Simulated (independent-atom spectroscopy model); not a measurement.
## X-ray reflectivity of Sc / W / CdTe / SiO₂

Calculated: specular X-ray reflectivity by Parratt recursion with Névot-Croce roughness and Henke factors; no beam divergence or background; θ is the grazing angle of incidence, not 2θ. Photon energy 6930.3 eV; layers from the top.

```
layer  density (g/cm³)  thickness (nm)  roughness of its top (nm)
   Sc             2.59            43.4                       0.47
    W            17.09            25.6                       0.44
 CdTe             5.08            1.85                       0.62
 SiO₂              2.2       substrate                       0.55
```

```csv
θ (°),log₁₀ R
0.07,-0.02
0.09,-0.03
0.11,-0.04
0.13,-0.05
0.15,-0.06
0.17,-0.07
0.19,-0.09
0.21,-0.11
0.23,-0.15
0.25,-0.23
0.27,-0.49
0.29,-0.87
0.31,-0.51
0.33,-0.97
0.35,-1.00
0.37,-0.50
0.39,-0.51
0.41,-0.73
0.43,-0.68
0.45,-0.47
0.47,-0.45
0.49,-0.55
0.51,-0.61
0.53,-0.52
0.55,-0.47
0.57,-0.53
0.59,-0.69
0.61,-0.81
0.63,-0.88
0.65,-0.93
0.67,-1.03
0.69,-1.32
0.71,-1.61
0.73,-1.62
0.75,-1.42
0.77,-1.36
0.79,-1.54
0.81,-1.84
0.83,-2.01
0.85,-2.06
```

The reflectivity stays below one half from 0.27° on. Away from its ends the grid shows 5 minima deeper than 0.02 in log₁₀ R, and log₁₀ R is -2.1 at 0.85°. Above the critical angle this step would barely resolve the fastest fringes.
